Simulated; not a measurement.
CsGeI₃ in space group R3m (No. 160; Cs on 3a, Ge on 3a, I on 9b) is relaxed with r²SCAN (plane waves, PAW). What lattice parameters of the conventional cell result?

a = 8.436 Å, c = 10.766 Å.

Give the free coordinates with the occupied sites.

In one choice of origin and axes:

```
atom  site  symmetry       x       y       z
----  ----  --------  ------  ------  ------
Cs      3a        3m  0.0000  0.0000  0.4054
Ge      3a        3m  0.0000  0.0000  0.8719
I       9b        .m  0.3391  0.1696  0.0782
```

Is it a metal or does it have a gap at this level?

A gap of 1.10 eV, direct.

The first step of the workflow began from a Materials Project structure, measured or hypothetical; the Crystallography Open Database files this formula in space group No. 160, but the cells were not matched. Its standing as an ambient phase is unchecked. Symmetry was held in the r²SCAN relaxation; its stability against distortions is not shown here. Spin–orbit coupling is left out wherever it is not named.

Potentials: the later of the program's two PAW sets.
